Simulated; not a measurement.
Task: Each is relaxed and computed with plane-wave PAW r²SCAN. Which is the only metal?
A) MgNi3C, anti-perovskite
B) MgZn2O3, P-3m1 (Mg on 1a, Zn on 2d, O on 2d, O on 1b)
C) NiCl2, R-3m (Ni on 3a, Cl on 6c)
D) MgO, P4_2/mnm (Mg on 4g, O on 4f)

Result: A, MgNi3C, anti-perovskite. MgNi3C: metal; MgZn2O3: gap 2.62 eV (direct); MgO: gap 4.16 eV; NiCl2: gap 2.27 eV (indirect). Spin orders computed, not proven ground states: MgNi3C, anti-perovskite ferromagnetic; NiCl2, R-3m (Ni on 3a, Cl on 6c) ferromagnetic. Typed or built starts, not in the databases checked: MgO, P4_2/mnm (Mg on 4g, O on 4f). Not the usual ambient phase: MgO, P4_2/mnm (Mg on 4g, O on 4f). Standing as an ambient phase not checked: MgNi3C, anti-perovskite; MgZn2O3, P-3m1 (Mg on 1a, Zn on 2d, O on 2d, O on 1b); NiCl2, R-3m (Ni on 3a, Cl on 6c). Weakly bound layers, chains or molecules computed without a dispersion correction, so cells and soft constants are ill determined: NiCl2, R-3m (Ni on 3a, Cl on 6c). Perhaps ordered models of mixed-site phases: MgZn2O3, P-3m1 (Mg on 1a, Zn on 2d, O on 2d, O on 1b). All cells were relaxed under the symmetry of their starts (and spin orders); stability against distortions was not tested throughout.

Potentials: the later of the program's two PAW sets.
